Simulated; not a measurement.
## Profile along the Al–N line in AlN (rock salt)

AlN (rock salt), conventional cell a = 4.071 Å, b = 4.071 Å, c = 4.071 Å, α = 90.00°, β = 90.00°, γ = 90.00°. The calculation uses the primitive cell of 2 atoms, to which meshes and values per cell refer.

Fields along a shortest Al–N line of a {100} plane (2.04 Å), from Al to N, interpolated on the slice's grid (step about 0.1 Å). All values below come from PBE (plane waves to 420 eV, PAW, scalar-relativistic). k mesh 14×14×14. These are valence fields of a PAW run, semicore shells included where kept as valence: close to a nucleus they are smooth pseudo fields. AlN was placed on the given prototype; in this space group it isn't among the measured cells at hand, so whether it has been observed is unchecked; the measured ambient cells at hand have space group No. 186 or 216. AlN was relaxed with its symmetry unable to fall. The relaxation of AlN began in Pnma and ended in this group.

```tsv
distance from Al (Å)	valence electron density (e/Å³)	electron localisation function
0.00	0.05	x
0.20	0.06	x
0.41	0.08	0.01
0.61	0.16	0.15
0.82	0.31	0.64
1.02	0.51	0.80
1.22	0.88	0.84
1.43	1.66	0.83
1.63	2.96	0.64
1.84	3.63	x
2.04	3.54	x
```

x: too close to a nucleus for the ELF to mean much.

Density on the Al–N line (2.04 Å) at its midpoint: 0.51 e/Å³. ELF at that point: 0.80. ELF maximum in the middle third of the Al–N line: 0.84, 1.3 Å from Al.
